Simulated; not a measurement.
Q: Monolayer AuPt$_{2}$ (P6/mmm in the vacuum cell, 3 atoms; Au with 6 neighbours, Pt with 6 neighbours) is relaxed with DFT-PBE with PAW potentials. What in-plane lattice and thickness result?

A: a = 4.579 Å; 0.00 Å between the outermost nuclei.

Electronic character: metallic. Work function: 6.34 eV. Gap with spin–orbit coupling: none.

The layer was typed in or built on a layer type; whether it exists free-standing was not checked. It is flat by the symmetry kept. The cell was relaxed with PBE under the symmetry of its start; whether a distortion lowers the energy is not shown. No spin polarisation was allowed. Scalar-relativistic: spin–orbit coupling is off unless named, which matters more the heavier the elements.

Potentials: the later of the program's two PAW sets.
